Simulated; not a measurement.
Bulk crystal (TiTeAs) after relaxation:

```
CELL_PARAMETERS angstrom
-1.76775 2.61420 6.34033
1.76775 -2.61420 6.34033
1.76775 2.61420 -6.34033
ATOMIC_POSITIONS crystal
Ti 0.11795 0.61795 0.50000
Ti 0.88205 0.38205 0.50000
Te 0.29127 0.29127 0.00000
Te 0.70873 0.70873 0.00000
As 0.25352 0.00000 0.25352
As 0.74648 0.00000 0.74648
```

Miller indices refer to the conventional cell of Immm (No. 71), a = 3.536 Å, b = 5.228 Å, c = 12.681 Å, α = 90.00°, β = 90.00°, γ = 90.00°.

The (001) slab of 10 planes, 11.5 Å thick with 15 Å of vacuum as cut; outer planes Ti (top) and Te (bottom).

Theory: DFT PBEsol, scalar-relativistic, plane waves, PAW. Plane waves to 420 eV, a k mesh through Γ of 10×7×1 on the computed 12-atom cell and Gaussian smearing (0.10 eV); no spin polarisation. The cell repeats along c with a dipole correction in the vacuum.

Results for the relaxed slab:

- Surface energy (mean of both faces): 1.67 J/m²
- Work function: 2.63 eV (top), 4.85 eV (bottom)
- Dipole of the slab along +c, per cell: 0.23 e·Å

Relaxation lowers the energy by 0.220 J/m² a face; the largest move is 0.293 Å.

```tsv
plane (bottom to top)	atoms	spacing to next, bulk (Å)	relaxed (Å)	change (%)
1	Te	1.047	0.606	-42.1
2	Te	1.151	1.496	+30.0
3	Ti	1.496	1.472	-1.6
4	As2	1.496	1.501	+0.4
5	Ti	1.151	1.134	-1.5
6	Te	1.047	1.054	+0.7
7	Te	1.151	1.187	+3.2
8	Ti	1.496	1.521	+1.7
9	As2	1.496	1.134	-24.2
10	Ti
```

Spin-orbit coupling is left out, which matters for the bands of heavy elements. In some of the runs charge leaks into the vacuum, so their work functions can be off.

Wall times, where recorded: PBEsol single point (2 runs, 6 to 12 atoms), 35 to 61 s each on one thread (processor not recorded); PBEsol relaxation (12 atoms), 7.8 min on one thread (processor not recorded); PBEsol cell relaxation (6 atoms), 16 min on one thread of Arm Neoverse V1. Each time covers all that its run computed. Some hosts were shared with other jobs. The program was a development build.
